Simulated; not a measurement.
A starting guess for TaSi2:

```
CELL_PARAMETERS angstrom
      4.78000     0.00000     0.00000
     -2.39000     4.13960     0.00000
      0.00000     0.00000     6.56400
ATOMIC_POSITIONS crystal
  Si 0.16665 0.33330 0.50000
  Si 0.83335 0.16665 0.83333
  Si 0.66670 0.83335 0.16667
  Si 0.83335 0.66670 0.50000
  Si 0.16665 0.83335 0.83333
  Si 0.33330 0.16665 0.16667
  Ta 0.50000 0.00000 0.50000
  Ta 0.50000 0.50000 0.83333
  Ta 0.00000 0.50000 0.16667
```

**Question.** What pressure and largest force component does r²SCAN (plane waves, PAW) find here?

**Answer.** 0.1 GPa and 0.83 eV/Å.

**Question.** Cell and atoms are relaxed under the start's symmetry. What changes?

**Answer.** The volume shrinks by 0.2 % and the energy changes by -19 meV/atom; space group P6_222. Structure at the end of this first relaxation, on a coarse k-mesh:
```
CELL_PARAMETERS angstrom
      4.77451     0.00000     0.00000
     -2.38725     4.13485     0.00000
      0.00000     0.00000     6.56643
ATOMIC_POSITIONS crystal
  Si 0.15867 0.31735 0.50000
  Si 0.84133 0.15867 0.83333
  Si 0.68265 0.84133 0.16667
  Si 0.84133 0.68265 0.50000
  Si 0.15867 0.84133 0.83333
  Si 0.31735 0.15867 0.16667
  Ta 0.50000 0.00000 0.50000
  Ta 0.50000 0.50000 0.83333
  Ta 0.00000 0.50000 0.16667
```

The r²SCAN relaxation kept the symmetry of its start. No spin polarisation was allowed. Scalar-relativistic: spin–orbit coupling is off unless named, which matters more the heavier the elements.

Potentials: the later of the program's two PAW sets.
